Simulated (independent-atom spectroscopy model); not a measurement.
Calculated thin-foil intensities (RBEB ionisation, xraylib yields and rates) for an ideal detector. Only a fixed set of main lines is modelled (Kα, Kβ; from Sc Lℓ, Lη, Lα, Lβ1-4,6,15, Lγ1-3; from Gd Mα and Mβ, which are rough), and Siegbahn partners within 80 eV are merged at their weighted mean. Lines under 0.5 % are left out. Conditions: 120 keV beam, spectrum up to 10 keV.

Task: Every element of the compound shows at least one peak. Which elements are present, and in what ratio?

```tsv
energy (keV)	relative intensity
0.183	19.6
1.979	100.0
2.052	38.7
4.993	0.57
5.633	14.1
6.196	0.93
6.206	6.2
6.317	1.4
6.587	2.4
7.183	1.1
7.482	0.55
8.041	2.7
9.167	56.6
9.650	0.56
```

In this model the signal per atom, relative to the largest, is 0.196 for the peak at 0.183, 1.00 for the peak at 1.979, 0.564 for the peak at 5.633.

Result: SmB₄Ir₄. Assignments: 0.183 B Kα1,2, 1.979 Ir Mα1,2, 2.052 Ir Mβ, 4.993 Sm Lℓ, 5.633 Sm Lα1,2, 6.196 Sm Lβ4, 6.206 Sm Lβ1, 6.317 Sm Lβ3, 6.587 Sm Lβ2,15, 7.183 Sm Lγ1, 7.482 Sm Lγ2,3, 8.041 Ir Lℓ, 9.167 Ir Lα1,2, 9.650 Ir Lη. Intensity over signal per atom gives B 19.6/0.196 ≈ 100, Ir 100.0/1.00 ≈ 100, Sm 14.1/0.564 ≈ 25, in the ratio 4 : 4 : 1.
